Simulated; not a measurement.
A starting guess for MgTe:

```yaml
crystal:
  lattice:
    - [3.46262, 0.00000, 0.00000]
    - [0.00000, 3.46262, 0.00000]
    - [0.00000, 0.00000, 3.46262]
  atoms:
    - { symbol: Mg, position: [0.00000, 0.00000, 0.00000] }
    - { symbol: Te, position: [0.50000, 0.50000, 0.50000] }
```

Task: What pressure does PBE in a plane-wave PAW code find here?

Result: 14.9 GPa.

Task: Cell and atoms are relaxed under the start's symmetry. What changes?

Result: The volume grows by 22.5 % and the energy changes by -182 meV/atom; space group Pm-3m. Structure at the end of this first relaxation, on a coarse k-mesh:
```yaml
crystal:
  lattice:
    - [3.70541, 0.00000, 0.00000]
    - [0.00000, 3.70541, 0.00000]
    - [0.00000, 0.00000, 3.70541]
  atoms:
    - { symbol: Mg, position: [0.00000, 0.00000, 0.00000] }
    - { symbol: Te, position: [0.50000, 0.50000, 0.50000] }
```

The cell is a constructed one: a structure type filled with these elements; neither database checked (COD, Materials Project) lists it. COD files the formula under space group No. 186, so this cell is another polymorph or a model. Its standing as an ambient phase is unchecked. The cell was relaxed with PBE under the symmetry of its start; its stability against distortions is not shown here. Spin–orbit coupling is left out wherever it is not named.

Potentials: the later of the program's two PAW sets.
